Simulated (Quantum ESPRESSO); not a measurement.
## Electric field gradients in Ba₂CaTeO₆

```
CELL_PARAMETERS angstrom
      0.00000     4.25432     4.25432
      4.25432     0.00000     4.25432
      4.25432     4.25432     0.00000
ATOMIC_POSITIONS crystal
  Ba 0.75000 0.75000 0.75000
  Ba 0.25000 0.25000 0.25000
  Ca 0.00000 0.00000 0.00000
  Te 0.50000 0.50000 0.50000
  O  0.72993 0.27007 0.72993
  O  0.27007 0.72993 0.27007
  O  0.72993 0.27007 0.27007
  O  0.27007 0.72993 0.72993
  O  0.72993 0.72993 0.27007
  O  0.27007 0.27007 0.72993
```
Geometry: a computed entry of the Materials Project; it was not checked against measured cells. It is Ba2CaTeO6 in Fm-3m; whether this form has been observed was not checked. Stability against distortions was not tested. Forces on the atoms reach 0.99 eV/Å at this level.

Computed: field gradients by a PBE PAW density (pw.x of a modified build of Quantum ESPRESSO, JTH datasets) with the all-electron reconstruction of Petrilli and co-workers, 22.5 Ha, k-mesh 5×5×5 through Γ.

| site | site symmetry | Vzz (10²¹ V/m²) | η_Q | ∣C_Q∣ (MHz) |
|---|---|---|---|---|
| Ba (atoms 1, 2) | -43m | 0 | – | 0 (¹³⁷Ba) |
| Ca (atom 3) | m-3m | 0 | – | 0 (⁴³Ca) |
| Te (atom 4) | m-3m | 0 | – | – |
| O (atoms 5, 6, 7, 8, 9, 10) | 4mm | 11.08 | 0.00 | 6.86 (¹⁷O) |

Quadrupole moments taken as inputs (sizes, barn, from the tables of PySCF and pymatgen): ¹³⁷Ba 0.245, ⁴³Ca 0.0408, ¹⁷O 0.0256.

Convention: |Vzz| is the largest principal value, η_Q = (Vxx − Vyy)/Vzz, |C_Q| = |eQVzz/h|. Cores are frozen. Against all-electron runs on small test molecules, this scheme's |Vzz| missed by −2 to +6 % on O. Static lattice: thermal averaging is not included.
